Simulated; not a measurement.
Gd (hcp (Mg type), P6_3/mmc) is relaxed with plane-wave PAW PBEsol. What lattice parameters of the conventional cell result?

a = 3.540 Å, c = 5.645 Å.

These are the values of the symmetrised cell.

Its a lies over 2 % below tabulated measurements. The site moments of about 7.4 μB fit gadolinium's usual half-filled 4f shell, so they give no sign of another valence state.

Symmetry was held in the PBEsol relaxation, as lowered by the spin order. The final state is antiferromagnetic, chosen from 5 collinear starts compared on coarse meshes (ties went to the first, and starts can fall back to one state), not a proven ground state. Textbook magnetic order: ferromagnetic. The 4f shell is in the valence, and the state reached may lie above the lowest one. No Hubbard U is applied. Point labels and valley counts follow the cell and symmetry of the run, lower than the named group. Axis ratios of metals converge slowly with the k-mesh, so a and c are less sure than the volume. Spin–orbit coupling is left out wherever it is not named.

Potentials: the later of the program's two PAW sets.
